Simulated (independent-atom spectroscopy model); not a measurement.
**X-ray reflectivity of Pt / Si**

Calculated: specular X-ray reflectivity by Parratt recursion with Névot-Croce roughness and Henke factors; no beam divergence or background; θ is the grazing angle of incidence, not 2θ. Photon energy 17479.3 eV; layers from the top.

| layer | density (g/cm³) | thickness (nm) | roughness of its top (nm) |
| --- | --- | --- | --- |
| Pt | 20.52 | 4.43 | 0.75 |
| Si | 2.33 | substrate | 0.62 |

(θ (°), log₁₀ R): (0.100, -0.05), (0.150, -0.13), (0.200, -0.24), (0.250, -0.42), (0.300, -0.67), (0.350, -1.03), (0.400, -1.51), (0.450, -2.16), (0.500, -3.24), (0.550, -4.06), (0.600, -3.23), (0.650, -3.12), (0.700, -3.21), (0.750, -3.45), (0.800, -3.80), (0.850, -4.28), (0.900, -4.95), (0.950, -5.66), (1.000, -5.55), (1.050, -5.41), (1.100, -5.46), (1.150, -5.64), (1.200, -5.92), (1.250, -6.28), (1.300, -6.72), (1.350, -7.17), (1.400, -7.51), (1.450, -7.72), (1.500, -7.88), (1.550, -8.10), (1.600, -8.36), (1.650, -8.69)

The reflectivity stays below one half from 0.25° on. Away from its ends the grid shows 2 minima deeper than 0.02 in log₁₀ R, and log₁₀ R is -8.7 at 1.65°.
